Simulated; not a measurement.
Input file for the program:

Input:
```yaml
crystal:
  lattice:
    - [2.9670531253, 0.0, 0.0]
    - [-1.4835265627, 2.5695433809, 0.0]
    - [0.0, 0.0, 4.9713500306]
  atoms:
    - { symbol: Li, position: [0.3333333333, 0.6666666667, 0.25] }
    - { symbol: Li, position: [0.6666666667, 0.3333333333, 0.75] }
kpoints:
  mp_grid: { grid: [16, 16, 8] }
basis: { xc_grid: 2 }
hamiltonian:
  xc: lda
  pseudopotentials: { paw: { folder: ./paw }, kind: paw }
scf:
  occupations: { method: gaussian, width: 0.1 }
relax:
  f_tol: 0.01
  max_steps: 60
  cell: { stress_tol: 0.015 }
output: { eigenvalues: true }
```

Output (shortened):

```
Pseudopotential: Li, paw, valence charge 3
Functional definition: SPW92
Crystal: 2 atoms, lattice volume = 37.901 Å³
Basis set: ecut = 420 eV, 725 PW (Γ), exchange–correlation on 40×40×72 points (8 copies of the dense FFT grid, shifted against one another)
Bands: 7, of which v1, the nominal top of the filled ones, is band 3 counted from 1 (2 counted from 0)
Symmetry: 24 space group operations
Space group: P63/mmc (ITA 194), of the structure as read, at distance tolerance 3.4e-5 Å
k-points: 150 of 2048
SCF iter   1: F=—  HF=-403.293803 eV  |F-HF|=—  |Δ(HF+E_count)|=         —  Δρ=6.03e-3  dr2=1.09e-2  ethr=3.10e-3  ⟨swp⟩=3.6  Hψ=7191  notcnv=0
preconditioner: auto → none
SCF iter   2: F=—  HF=-403.286945 eV  |F-HF|=—  |Δ(HF+E_count)|=   6.86e-3  Δρ=3.26e-3  dr2=4.06e-3  ethr=1.82e-4  ⟨swp⟩=2.8  Hψ=2726  notcnv=0  defer=14
SCF iter   3: F=—  HF=-403.285621 eV  |F-HF|=—  |Δ(HF+E_count)|=   1.32e-3  Δρ=4.24e-4  dr2=8.80e-5  ethr=6.77e-5  ⟨swp⟩=2.0  Hψ=1809  notcnv=0  defer=15
SCF iter   4: F=—  HF=-403.285640 eV  |F-HF|=—  |Δ(HF+E_count)|=   1.92e-5  Δρ=1.26e-5  dr2=2.05e-8  ethr=1.67e-9  ⟨swp⟩=3.6  Hψ=4486  notcnv=0
SCF iter   5: F=-403.285640 eV  HF=-403.285640 eV  |F-HF|=5.82e-11  |Δ(HF+E_count)|=   8.85e-9  Δρ=8.85e-7  dr2=1.35e-10  ethr=3.42e-10  ⟨swp⟩=1.9  Hψ=2955  notcnv=0
SCF 1 converged in 5 iterations: F = -403.285640 eV  dr2 = 1.35e-10
relax step   1: F+E_penalty+E_count = -403.28563997 eV  Δ(F+E_penalty+E_count) = +0.000e0 eV  max|allowed force component| = 1.503e-17 eV/Å  Δτ_max = 0.0000 Å  P = +0.008 GPa  Ω = 37.901 Å³  (5 SCF iters, dr2 threshold 1.00e-7 eV, accepted)
Crystal: 2 atoms, lattice volume = 37.906 Å³
iter 1 solved again at ethr=7.33e-8 eV; its pass at ethr=3.10e-3 eV (dr2=4.40e-6 eV) is discarded
SCF iter   1: F=—  HF=-403.286618 eV  |F-HF|=—  |Δ(HF+E_count)|=         —  Δρ=8.90e-5  dr2=3.60e-6  ethr=7.33e-8  ⟨swp⟩=2.0  Hψ=9738  notcnv=0
preconditioner: auto → none
SCF iter   2: F=—  HF=-403.286619 eV  |F-HF|=—  |Δ(HF+E_count)|=   5.72e-7  Δρ=4.62e-5  dr2=9.78e-7  ethr=6.00e-8  ⟨swp⟩=1.0  Hψ=1050  notcnv=0
SCF iter   3: F=-403.286619 eV  HF=-403.286619 eV  |F-HF|=8.19e-12  |Δ(HF+E_count)|=   2.15e-7  Δρ=3.65e-7  dr2=1.25e-11  ethr=3.33e-9  ⟨swp⟩=2.1  Hψ=3031  notcnv=0
SCF 2 converged in 3 iterations: F = -403.286619 eV  dr2 = 1.25e-11
relax step   2: F+E_penalty+E_count = -403.28661912 eV  Δ(F+E_penalty+E_count) = -9.792e-4 eV  max|allowed force component| = 3.469e-18 eV/Å  Δτ_max = 0.0000 Å  P = +0.006 GPa  Ω = 37.906 Å³  energy of the carried Pulay correction = +1.595e-7 eV  (3 SCF …
Crystal: 2 atoms, lattice volume = 37.909 Å³
Basis set: ecut = 420 eV, 713 PW (Γ), exchange–correlation on 40×40×72 points (8 copies of the dense FFT grid, shifted against one another)
iter 1 solved again at ethr=7.06e-8 eV; its pass at ethr=3.10e-3 eV (dr2=4.24e-6 eV) is discarded
SCF iter   1: F=—  HF=-403.286998 eV  |F-HF|=—  |Δ(HF+E_count)|=         —  Δρ=8.53e-5  dr2=3.26e-6  ethr=7.06e-8  ⟨swp⟩=2.0  Hψ=9936  notcnv=0
preconditioner: auto → none
SCF iter   2: F=—  HF=-403.286999 eV  |F-HF|=—  |Δ(HF+E_count)|=   5.91e-7  Δρ=4.44e-5  dr2=8.89e-7  ethr=5.44e-8  ⟨swp⟩=1.0  Hψ=1050  notcnv=0
SCF iter   3: F=-403.286999 eV  HF=-403.286999 eV  |F-HF|=1.26e-11  |Δ(HF+E_count)|=   2.23e-7  Δρ=3.70e-7  dr2=1.24e-11  ethr=2.71e-9  ⟨swp⟩=2.2  Hψ=3043  notcnv=0
SCF 3 converged in 3 iterations: F = -403.286999 eV  dr2 = 1.24e-11
relax step   3: F+E_penalty+E_count = -403.28699920 eV  Δ(F+E_penalty+E_count) = -3.801e-4 eV  max|allowed force component| = 3.180e-17 eV/Å  Δτ_max = 0.0000 Å  P = +0.005 GPa  Ω = 37.909 Å³  energy of the carried Pulay correction = +4.014e-7 eV  (3 SCF …
Crystal: 2 atoms, lattice volume = 37.923 Å³
iter 1 solved again at ethr=2.92e-10 eV; its pass at ethr=3.10e-3 eV (dr2=1.75e-8 eV) is discarded
SCF iter   1: F=—  HF=-403.287001 eV  |F-HF|=—  |Δ(HF+E_count)|=         —  Δρ=5.71e-6  dr2=1.39e-8  ethr=2.92e-10  ⟨swp⟩=2.1  Hψ=9730  notcnv=0
preconditioner: auto → none
SCF iter   2: F=—  HF=-403.287001 eV  |F-HF|=—  |Δ(HF+E_count)|=   1.32e-9  Δρ=2.92e-6  dr2=3.65e-9  ethr=2.31e-10  ⟨swp⟩=1.0  Hψ=1050  notcnv=0
SCF iter   3: F=-403.287001 eV  HF=-403.287001 eV  |F-HF|=3.98e-13  |Δ(HF+E_count)|=  6.49e-10  Δρ=3.80e-8  dr2=5.30e-13  ethr=2.42e-11  ⟨swp⟩=3.4  Hψ=2500  notcnv=0
SCF 4 converged in 3 iterations: F = -403.287001 eV  dr2 = 5.30e-13
relax step   4: F+E_penalty+E_count = -403.28700096 eV  Δ(F+E_penalty+E_count) = -1.755e-6 eV  max|allowed force component| = 1.388e-17 eV/Å  Δτ_max = 0.0000 Å  P =  0.000 GPa  Ω = 37.923 Å³  energy of the carried Pulay correction = +2.710e-8 eV  (3 SCF …
Crystal: 2 atoms, lattice volume = 37.923 Å³
iter 1 solved again at ethr=3.55e-10 eV; its pass at ethr=3.10e-3 eV (dr2=2.13e-8 eV) is discarded
SCF iter   1: F=—  HF=-403.286999 eV  |F-HF|=—  |Δ(HF+E_count)|=         —  Δρ=4.42e-5  dr2=1.55e-8  ethr=3.55e-10  ⟨swp⟩=3.0  Hψ=10469  notcnv=0
preconditioner: auto → none
SCF iter   2: F=—  HF=-403.287000 eV  |F-HF|=—  |Δ(HF+E_count)|=   8.90e-7  Δρ=2.21e-5  dr2=3.88e-9  ethr=2.59e-10  ⟨swp⟩=1.0  Hψ=1050  notcnv=0
SCF iter   3: F=-403.287000 eV  HF=-403.287000 eV  |F-HF|=5.68e-14  |Δ(HF+E_count)|=   2.97e-7  Δρ=1.07e-8  dr2=1.55e-14  ethr=1.00e-12  ⟨swp⟩=3.2  Hψ=3509  notcnv=0
SCF 5 converged in 3 iterations: F = -403.287000 eV  dr2 = 1.55e-14
relax step   5: F+E_penalty+E_count = -403.28700002 eV  Δ(F+E_penalty+E_count) = +9.404e-7 eV  max|allowed force component| = 1.156e-17 eV/Å  Δτ_max = 0.0000 Å  P =  0.000 GPa  Ω = 37.923 Å³  stress off target by 1.52e-3 GPa  SCF on the basis re-selected at …
basis re-selected at this cell: Δ(F+E_penalty+E_count) = +9.404e-7 eV, ΔP =  0.000 GPa vs the last step
the relaxation is at rest under the 24 symmetry operations that the run kept from its start: a minimum is not shown …
SCF converged after 3 iterations
Stability not checked: this state was not tested for a lower state beside it, because too few of the mixer's solves of this state at the end of the SCF gave a …
Free energy (F): -403.287000 eV
Harris-Foulkes:  -403.287000 eV  (|F-HF|=5.68e-14)
Internal energy: -403.282691 eV  (E = F + TS)
E sigma→0 (E₀):  -403.284846 eV
Entropy (-TS):   -0.004309 eV (-2.154 meV/atom)
Fermi energy:    1.095576 eV
--- Per-component energies (eV) ---
  E_band       = -178.073952
  E_kinetic    = 31.658626
  E_local      = -275.262399  (includes V_loc(G=0)·N_el)
  E_nonlocal   = -39.052721
  E_hartree    = 78.974975
  E_xc         = -16.405934
  E_vxc        = -21.362523  (∫ρ·V_xc dr)
  E_paw        = -42.830292  (= ΣΔE_a)
  E_vpaw       = -32.005387  (= ΣTr[D̂ρ^β])
  E_aug_tail   = 0.000504  (compensation charges beyond the density's cutoff)
  E_ewald      = -140.365450
  E_smearing   = -0.004309  (= −TS)
  E_closure    =  0.000000  (closes the sum)
  Σ components = -403.287000   (vs F -403.287000, Δ=0.00e0)
  [band-id]    e_kinetic+e_local+e_nonlocal+2·e_hartree+e_vxc+e_vpaw+e_augmentation_tail = -178.073951   (vs E_band -178.073952, Δ=4.28e-7)
--- Forces (eV/Å), atoms counted from 1 ---
  atom   1  Li     0.00000000     0.00000000     0.00000000
  atom   2  Li     0.00000000     0.00000000     0.00000000
  max |Σ_I F_I| component: 4.63e-18 eV/Å
--- Stress (GPa, compression-positive) ---
       -0.000991       0.000000       0.000000
        0.000000      -0.000991       0.000000
        0.000000       0.000000       0.001524
  P = ⅓ Tr σ = -0.0002 GPa (-0.002 kbar)
--- Band table (eV; the first three rows and the last of 150) ---
  k-point 0: bands = ["-44.3980", "-44.3720", "-2.4853", "1.0306", "4.2563", "13.9605", "13.9605"]
  k-point 1: bands = ["-44.3970", "-44.3730", "-2.4154", "0.6703", "4.7907", "14.0302", "14.0302"]
  k-point 2: bands = ["-44.3942", "-44.3758", "-2.2057", "-0.0394", "6.0196", "13.2887", "14.2318"]
  k-point 149: bands = ["-44.3655", "-44.3655", "3.0537", "3.0537", "4.2049", "4.2049", "7.8098"]
--- Relaxed structure (4 steps of the walk, 4 accepted, 1 SCFs on fresh bases) ---
  F+E_penalty+E_count = -403.28700002 eV   max|allowed force component| = 1.156e-17 eV/Å   (the final SCF, on the basis selected at the relaxed cell)
  cell:  # Å, volume = 37.9228 Å³
    - [2.990907245562954, 2.909955678369407e-11, 0.0]
    - [-1.495453622806678, 2.5902016550059104, 0.0]
    - [0.0, 0.0, 4.895120147496948]
  atoms:
    - { symbol: Li, position: [0.3333333333333333, 0.6666666666666666, 0.25] }
    - { symbol: Li, position: [0.6666666666666666, 0.33333333333333326, 0.75] }
```

Cost: roughly 11 core-seconds on shared cores.

Space group P6_3/mmc (hcp (Mg type)). The first step of the workflow began from a Materials Project structure, measured or hypothetical; the Crystallography Open Database files this formula in space group No. 194, but the cells were not matched. It is not the phase usual at ambient conditions (space group No. 229). Symmetry was held in the LDA relaxation; its stability against distortions is not shown here.

Potentials: the earlier of the program's two PAW sets. The files were generated under PBE; for other functionals the program regenerates the frozen cores, and for LDA and PBEsol the local potential too.

The program is a plane-wave DFT code.
